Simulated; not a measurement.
Problem. Te$_{2}$Rh in space group P-3m1 (No. 164; Rh on 1a, Te on 2d) is relaxed with LDA in a plane-wave PAW code. What lattice parameters of the conventional cell result?

Solution. a = 3.887 Å, c = 5.247 Å.

Problem. Give the free coordinates with the occupied sites.

Solution. In one choice of origin and axes:

```tsv
atom	site	symmetry	x	y	z
Rh	1a	-3m.	0.0000	0.0000	0.0000
Te	2d	3m.	0.3333	0.6667	0.2570
```

Problem. Is it a metal or does it have a gap at this level?

Solution. No gap at this level.

The workflow started from an entry of the Crystallography Open Database (COD), which files this formula under 2 space groups. Whether it is the stable phase at ambient conditions was not checked. The cell was relaxed with LDA under the symmetry of its start; whether a distortion lowers the energy is not shown. No spin polarisation was allowed. A crystal of weakly bound layers computed without a dispersion correction: the cell and the soft elastic constants depend strongly on that. With an odd number of electrons in the cell and no spin polarisation, the count alone makes it a metal. Spin–orbit coupling is left out wherever it is not named.

Potentials: the later of the program's two PAW sets.
